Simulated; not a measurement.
Total density of states per atom from PBE (plane waves, PAW), in 0.25 eV bins, energy from the Fermi level:

| E (eV) | states/eV/atom |
|---|---|
| -7.85 | 0.14 |
| -7.60 | 0.15 |
| -7.35 | 0.15 |
| -7.10 | 0.16 |
| -6.85 | 0.25 |
| -6.60 | 0.79 |
| -6.35 | 0.93 |
| -6.10 | 1.19 |
| -5.85 | 0.81 |
| -5.60 | 0.63 |
| -5.35 | 0.53 |
| -5.10 | 0.47 |
| -4.85 | 0.44 |
| -4.60 | 0.49 |
| -4.35 | 0.34 |
| -4.10 | 0.91 |
| -3.85 | 1.59 |
| -3.60 | 2.12 |
| -3.35 | 2.35 |
| -3.10 | 1.49 |
| -2.85 | 1.02 |
| -2.60 | 1.18 |
| -2.35 | 1.35 |
| -2.10 | 1.49 |
| -1.85 | 1.42 |
| -1.60 | 1.40 |
| -1.35 | 1.48 |
| -1.10 | 1.60 |
| -0.85 | 1.75 |
| -0.60 | 2.03 |
| -0.35 | 2.93 |
| -0.10 | 2.58 |
| 0.15 | 2.07 |
| 0.40 | 1.29 |
| 0.65 | 1.14 |
| 0.90 | 1.00 |
| 1.15 | 0.64 |
| 1.40 | 0.32 |
| 1.65 | 0.33 |
| 1.90 | 0.33 |
| 2.15 | 0.34 |
| 2.40 | 0.35 |
| 2.65 | 0.36 |
| 2.90 | 0.37 |
| 3.15 | 0.38 |
| 3.40 | 0.38 |
| 3.65 | 0.38 |
| 3.90 | 0.38 |
| 4.15 | 0.38 |
| 4.40 | 0.39 |
| 4.65 | 0.39 |

Q: Which compound is it?
A. Ir, flat triangular-type layer
B. Be, flat triangular-type layer
C. Cu, flat triangular-type layer
D. As, flat triangular-type layer

A: A, Ir, flat triangular-type layer

Space group P6/mmm (flat triangular-type). The layer was typed in or built on a layer type; whether it exists free-standing was not checked. It is flat by the symmetry kept. The PBE relaxation kept the symmetry of its start; its stability against distortions is not shown here. The final state is ferromagnetic, the only order run, not a proven ground state. The cell computed holds one magnetic atom, so no antiferromagnetic order was within reach. Scalar-relativistic: spin–orbit coupling is off unless named, which matters more the heavier the elements.

Potentials: the later of the program's two PAW sets.
